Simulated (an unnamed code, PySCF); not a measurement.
H3Sb (SMILES [SbH3]): values from several kinds of calculation

```json
[
 {"quantity": "dipole moment", "value": "0.39 D", "level": "CAM-B3LYP/def2-TZVPD, PySCF", "conditions": "[1]"},
 {"quantity": "dipole moment", "value": "0.32 D", "level": "HF/def2-TZVPD, PySCF", "conditions": "[2]"},
 {"quantity": "dipole moment", "value": "0.38 D", "level": "PBE/def2-TZVPD, PySCF", "conditions": "[1]"},
 {"quantity": "dipole moment", "value": "0.30 D", "level": "r2SCAN/def2-TZVPD, PySCF", "conditions": "[2]"},
 {"quantity": "highest occupied level", "value": "-8.80 eV", "level": "CAM-B3LYP/def2-TZVPD, PySCF", "conditions": "[1]"},
 {"quantity": "highest occupied level", "value": "-9.81 eV", "level": "HF/def2-TZVPD, PySCF", "conditions": "[2]"},
 {"quantity": "highest occupied level", "value": "-6.52 eV", "level": "PBE/def2-TZVPD, PySCF", "conditions": "[1]"},
 {"quantity": "highest occupied level", "value": "-6.77 eV", "level": "r2SCAN/def2-TZVPD, PySCF", "conditions": "[1]"},
 {"quantity": "highest occupied level", "value": "-6.76 eV", "level": "r2SCAN/def2-TZVPD, PySCF", "conditions": "[2]"},
 {"quantity": "mean static polarisability", "value": "47.0 bohr³", "level": "CAM-B3LYP/def2-TZVPD, PySCF", "conditions": "[1]"},
 {"quantity": "mean static polarisability", "value": "46.0 bohr³", "level": "HF/def2-TZVPD, PySCF", "conditions": "[2]"},
 {"quantity": "mean static polarisability", "value": "48.3 bohr³", "level": "PBE/def2-TZVPD, PySCF", "conditions": "[1]"},
 {"quantity": "mean static polarisability", "value": "47.0 bohr³", "level": "r2SCAN/def2-TZVPD, PySCF", "conditions": "[1]"},
 {"quantity": "mean static polarisability", "value": "46.8 bohr³", "level": "r2SCAN/def2-TZVPD, PySCF", "conditions": "[2]"},
 {"quantity": "orbital gap", "value": "9.38 eV", "level": "CAM-B3LYP/def2-TZVPD, PySCF", "conditions": "[1]"},
 {"quantity": "orbital gap", "value": "11.62 eV", "level": "HF/def2-TZVPD, PySCF", "conditions": "[2]"},
 {"quantity": "orbital gap", "value": "5.53 eV", "level": "PBE/def2-TZVPD, PySCF", "conditions": "[1]"},
 {"quantity": "orbital gap", "value": "6.09 eV", "level": "r2SCAN/def2-TZVPD, PySCF", "conditions": "[2]"},
 {"quantity": "orbital gap", "value": "6.07 eV", "level": "r2SCAN/def2-TZVPD, PySCF", "conditions": "[1]"},
 {"quantity": "atomisation energy", "value": "195.2 kcal/mol", "level": "CCSD(T)/CBS(def2-TZVPP,def2-QZVPP) + [CCSDT(Q) - CCSD(T)]/def2-QZVPP + [CCSDTQ - CCSDT(Q)]/def2-SVP, the unnamed code", "conditions": "[3]"},
 {"quantity": "atomisation energy De", "value": "194.8 kcal/mol", "level": "CCSD(T)/CBS(def2-TZVPPD,def2-QZVPPD), the unnamed code", "conditions": "[4]"},
 {"quantity": "vertical ionisation energy (to the doublet)", "value": "9.88 eV", "level": "CCSD(T)/CBS(def2-TZVPPD,def2-QZVPPD), the unnamed code", "conditions": "[4]"}
]
```

[1] gas phase, geometry B3LYP-D3(BJ)/def2-TZVPD. [2] gas phase, geometry PBE0-D3(BJ)/def2-TZVPD. [3] electronic, to ground-state atoms. No spin-orbit coupling. [4] geometry B3LYP-D3(BJ)/def2-TZVP (unnamed code). Frozen core, no spin-orbit coupling.

Read each number with its level of theory.
